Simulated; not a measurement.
A starting guess for MoRu:

```yaml
crystal:
  lattice:
    - [2.71357, 0.00000, 0.00000]
    - [0.00000, 2.71357, 0.00000]
    - [0.00000, 0.00000, 3.76081]
  atoms:
    - { symbol: Ru, position: [0.00000, 0.00000, 0.00000] }
    - { symbol: Mo, position: [0.50000, 0.50000, 0.50000] }
```

Task: What pressure does r²SCAN in a plane-wave PAW code find here?

Result: 16.8 GPa.

Task: Cell and atoms are relaxed under the start's symmetry. What changes?

Result: The volume grows by 5.2 % and the energy changes by -36 meV/atom; space group P4/mmm. Structure at the end of this first relaxation, on a coarse k-mesh:
```yaml
crystal:
  lattice:
    - [2.76148, 0.00000, 0.00000]
    - [0.00000, 2.76148, 0.00000]
    - [0.00000, 0.00000, 3.81895]
  atoms:
    - { symbol: Ru, position: [0.00000, 0.00000, 0.00000] }
    - { symbol: Mo, position: [0.50000, 0.50000, 0.50000] }
```

The start of the workflow was typed in or built on a structure type; neither database checked (COD, Materials Project) lists it. Whether it is the stable phase at ambient conditions was not checked. The r²SCAN relaxation kept the symmetry of its start; its stability against distortions is not shown here. No spin polarisation was allowed.

Potentials: the later of the program's two PAW sets.
